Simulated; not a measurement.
TePd (Cmcm), relaxed with PBE (plane waves, PAW): a = 3.856 Å, b = 10.618 Å, c = 4.095 Å, α = β = γ = 90.00°.

```
Quantity        Value
--------------  -----
ΔH_f (eV/atom)  -0.25
```

### Question
The same phase is relaxed and computed with PBEsol in the same code. What are the cell and these values now?

### Answer
a = 3.7914 Å, b = 10.3985 Å, c = 4.0396 Å, α = β = γ = 90.00°.

- ΔH_f (eV/atom) = -0.29

Typed or built starts, not in the databases checked: TePd, Cmcm (Te on 4c, Pd on 4c). All cells were relaxed under the symmetry of their starts (and spin orders); stability against distortions was not tested throughout. Rows with no word on spin ran without spin polarisation. Spin–orbit coupling is left out wherever it is not named.

Potentials: the earlier of the program's two PAW sets. The files were generated under PBE; for other functionals the program regenerates the frozen cores, and for LDA and PBEsol the local potential too.

The program is a plane-wave DFT code.

Formation energies count from the lowest solids of the elements computed at the same level, not from gases.
